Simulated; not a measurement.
BeTe (zinc blende, space group No. 216) under volume change, HSE06 in a plane-wave PAW code, scaled uniformly.

```
V (Å³/atom)  E − E(relaxed) (meV/atom)  P (GPa)  gap on the k-mesh (eV)
-----------  -------------------------  -------  ----------------------
20.314                            39.9     6.89                    2.40
20.983                            16.8     4.24                    2.49
21.653                             4.0     1.96                    2.58
22.323                             0.0    -0.01                    2.66
22.992                             3.6    -1.71                    2.73
23.662                            13.9    -3.17                    2.80
24.332                            29.8    -4.43                    2.86
```

### Question
What does a third-order Birch–Murnaghan fit give for V₀, B₀ and B′?

### Answer
V₀ = 22.32 Å³/atom, B₀ = 60.8 GPa, B′ = 3.9.

### Question
How does the gap respond to pressure near equilibrium?

### Answer
dE_g/d ln V ≈ 2.5 eV, so dE_g/dP = −(dE_g/d ln V)/B₀ ≈ -42 meV/GPa (for the gap sampled on this mesh).

Space group F-43m (zinc blende). The cell was relaxed with HSE06 under the symmetry of its start. Scalar-relativistic: spin–orbit coupling is off unless named, which matters more the heavier the elements.

Potentials: the later of the program's two PAW sets.
